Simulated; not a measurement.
GeSe in space group P-6m2 (No. 187; Ge on 1a, Se on 1f) at seven volumes, PBE in a plane-wave PAW code, shape and atoms relaxed at each. One row is withheld.

| V (Å³/atom) | P (GPa) |
|---|---|
| 20.875 | ? |
| 21.564 | 3.42 |
| 22.252 | 1.43 |
| 22.940 | 0.00 |
| 23.628 | -1.23 |
| 24.316 | -2.30 |
| 25.005 | -3.23 |

**Question.** Fit the shown pressures and predict the withheld one.

**Answer.** P = (3/2)B₀(x^(7/2) − x^(5/2))[1 + (3/4)(B′ − 4)(x − 1)] with x = (V₀/V)^(2/3). Least squares on the six rows gives V₀ = 22.935 Å³/atom, B₀ = 46.5 GPa, B′ = 5.31. At V = 20.875, x = 1.0648 and P = 5.62 GPa. The run itself gave 5.44 GPa.

The cell is a constructed one: a structure type filled with these elements; neither database checked (COD, Materials Project) lists it. It is not the phase usual at ambient conditions (space group No. 62). The cell was relaxed with PBE under the symmetry of its start; its stability against distortions is not shown here.

Potentials: the later of the program's two PAW sets.
